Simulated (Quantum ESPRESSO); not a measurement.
```
CELL_PARAMETERS angstrom
      6.24974     0.02740     0.00000
      0.02740     6.24974     0.00000
      0.00000     0.00000     3.95870
ATOMIC_POSITIONS crystal
  Mg 0.50000 0.50000 0.50000
  Ca 0.00000 0.00000 0.00000
  Cl 0.68563 0.68563 0.00000
  Cl 0.31437 0.31437 0.00000
  Cl 0.78882 0.21118 0.50000
  Cl 0.21118 0.78882 0.50000
```
The cell was made here from a computed Materials Project entry: one of 2 Ca replaced by Mg, cell and atoms relaxed (PBE without dispersion, pw.x of a modified build of Quantum ESPRESSO, symmetry kept). The parent is CaCl2 in P4₂/mnm; whether this form has been observed was not checked. The swapped cell is a model, not a known phase. Stability against distortions was not tested.

A lattice sum over point charges, one formal value an element (Ca +2, Cl -1, Mg +2), with no Sternheimer factor, costs far less than a self-consistent run. Taken along the main axis of each site's self-consistent tensor, it gives:

| site | V along that axis, point charges (a.u.) |
|---|---|
| Mg (atom 1) | 0.005 |
| Ca (atom 2) | -0.002 |
| Cl1 (atoms 3, 4) | -0.040 |
| Cl2 (atoms 5, 6) | 0.040 |

How do the values of the PAW reconstruction of the field gradient on a scalar-relativistic PBE ground state (Quantum ESPRESSO, JTH datasets) compare?


```json
[
 {"site": "Mg", "Vzz, PAW (a.u.)": "0.050", "PAW over point charges": "9.9"},
 {"site": "Ca", "Vzz, PAW (a.u.)": "0.094", "PAW over point charges": "–"},
 {"site": "Cl1", "Vzz, PAW (a.u.)": "-0.857", "PAW over point charges": "22"},
 {"site": "Cl2", "Vzz, PAW (a.u.)": "0.726", "PAW over point charges": "18"}
]
```
  Cores are frozen. Against all-electron runs on small test molecules, this scheme's |Vzz| missed by −3 to −9 % on Cl. Mg, Ca had no test against all-electron runs.
